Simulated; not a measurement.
The end point of a relaxation of Ru. Computed with PBE (plane waves to 420 eV, PAW, scalar-relativistic).

```
CELL_PARAMETERS angstrom
      2.72217     0.00000     0.00000
     -1.36108     2.35746     0.00000
      0.00000     0.00000     4.29082
ATOMIC_POSITIONS crystal
  Ru 0.33333 0.66667 0.75000
  Ru 0.66667 0.33333 0.25000
```

Problem. Find the space group and the Wyckoff positions (tolerance 0.01 Å).

Solution. Space group P6₃/mmc (No. 194); a = b = 2.722 Å, c = 4.291 Å, α = β = 90.00°, γ = 120.00°

| atom | site | symmetry | x | y | z |
|---|---|---|---|---|---|
| Ru | 2d | -6m2 | 0.6667 | 0.3333 | 0.2500 |

This is the hcp (Mg type).

Problem. Give the shortest distances between elements (the closest pairs, up to four, under 3.6 Å).

Solution. Ru–Ru 2.66 Å.

```yaml
volume_per_atom: 13.77 Å³
band_gap: no gap (metallic)
Density of states at the Fermi level: about 0.84 states/eV/atom (0.05 eV Fermi–Dirac broadening, 20×20×11 k-mesh)
```

No spin polarisation in the result.

The run could not lose the symmetry of its start.

It was reached from a disturbed copy of a I4/mmm (No. 139) cell (AFLOW prototype A_tI2_139_a (A_a)), against which it lies -0.55 eV/atom.
